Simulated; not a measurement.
Starting cell, hypothetical SiGe (CsCl type):

```xyz
4
Lattice="6.5032 0.0000 0.0000 3.2516 3.2516 0.0000 0.0000 0.0000 3.2516" Properties=species:S:1:pos:R:3 pbc="T T T"
Ge     0.0000     0.0000     0.0000
Ge     3.2516     0.0000     0.0000
Si     1.6258     1.6258     1.6258
Si     4.8774     1.6258     1.6258
```

The atoms are displaced by Q × the pattern below (from a DFPT mode at M = (0.5, 0.5, 0.0), largest move 1; Q in Å), at fixed cell. (q is in reciprocal vectors of the primitive cell; the cell shown is doubled to hold the pattern.)

```csv
atom,x,y,z
Si3,0.000,0.000,-1.000
Si4,0.000,0.000,1.000
```

Atoms not listed stay in place.

Method: PBE (plane waves to 420 eV, PAW, scalar-relativistic). k mesh 14×14×14 (Γ-centred), Fermi-Dirac smearing 0.05 eV. E stands for the smeared free energy. With partly filled bands, energies and forces of such displacements shift with the k mesh and the smearing. On this mesh the relaxed cell isn't quite at rest: it carries a pressure of -0.2 GPa (compression positive) at the zero of the scan. SiGe was placed on the CsCl prototype; in this space group it isn't among the measured cells at hand, so it is a hypothetical phase, unless it forms under other conditions. SiGe was relaxed with its symmetry unable to fall. The zero of ΔE is the undisplaced structure. The last digit holds for this mesh only.

| Q (Å) | ΔE (meV/cell) |
|---|---|
| -0.660 | 18.6 |
| -0.550 | -68.2 |
| -0.440 | -95.6 |
| -0.330 | -80.2 |
| -0.220 | -46.1 |
| -0.110 | withheld |
| 0.000 | 0.0 |
| 0.110 | withheld |
| 0.220 | -46.1 |
| 0.330 | -80.2 |
| 0.440 | -95.6 |
| 0.550 | -68.2 |
| 0.660 | 18.6 |

### Question
Fit an even polynomial form (powers 2, 4, 6) to the given rows and predict ΔE at Q = -0.110.

### Answer
Least squares on the 11 given rows: ΔE = (-1097)·Q² + (3493)·Q⁴ + (-2017)·Q⁶, in meV/cell with Q in Å; root-mean-square residual 0.53 meV/cell. At -0.110 the fit gives -12.8 meV/cell; the calculation gives -12.9 meV/cell, so the interpolation is off by 0.1 (+0.8 %). The quadratic term alone would give -13.3 meV/cell: it is negative, as the undisplaced cell is unstable along this move.

(For displaced atoms, the force is minus the slope of the energy, and its curvature is a force constant, which sets phonon frequencies.)
